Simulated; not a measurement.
This run works on a generated trial structure, not on a known crystal.

Input and command of a plane-wave DFT calculation:

```yaml
crystal:
  lattice:
    - [2.497009346, 0.0, 0.0]
    - [-1.248504673, 2.1624735272, 0.0]
    - [0.0, 0.0, 20.3974204318]
  atoms:
    - { symbol: Mn, position: [0.3333333333, 0.6666666667, 0.1432009963], spin: -4.0 }
    - { symbol: Mn, position: [0.3333333333, 0.6666666667, 0.3568189302], spin: 4.0 }
    - { symbol: Mn, position: [0.3333333333, 0.6666666667, 0.5519657803], spin: -4.0 }
    - { symbol: Mn, position: [0.3333333333, 0.6666666667, 0.9480106438], spin: 4.0 }
    - { symbol: Mn, position: [0.6666666667, 0.3333333333, 0.0519592346], spin: -4.0 }
    - { symbol: Mn, position: [0.6666666667, 0.3333333333, 0.4480554671], spin: -4.0 }
    - { symbol: Mn, position: [0.6666666667, 0.3333333333, 0.6431973912], spin: 4.0 }
    - { symbol: Mn, position: [0.6666666667, 0.3333333333, 0.8567869894], spin: -4.0 }
    - { symbol: Cu, position: [0.3333333333, 0.6666666667, 0.7499934224] }
    - { symbol: Cu, position: [0.6666666667, 0.3333333333, 0.2500111445] }
basis:
  ecutwfc: 420
kpoints:
  mp_grid: { grid: [6, 6, 1] }
hamiltonian:
  xc: pbe
scf:
  occupations: { method: gaussian, width: 0.1 }
  lower_state_search: "off"
output:
  forces: true
  stress: true
  eigenvalues: true
  populations: true
magnetization:
  spin_polarized: true
relax:
  adjacent_minimum: "off"
  f_tol: 0.04
  max_steps: 70
  cell: { stress_tol: 0.4 }
```

```bash
dft run input.yaml --threads 1 --pin off --max-ram 2560MiB --backend cpu --events-out ev --progress --plain --runs-dir out
```

Processor: Intel(R) Xeon(R) Platinum 8259CL CPU @ 2.50GHz (Skylake/Cascade Lake), 1 thread, on a host shared with other jobs.

**Question.** Estimate time, memory and problem size.

**Answer.** About 2.2 min, peak memory 0.55 GiB. It solves 114 bands at 7 k points (after reduction by symmetry) with about 2127 plane waves (on the last cell), in 90 SCF iterations over 2 ionic steps.
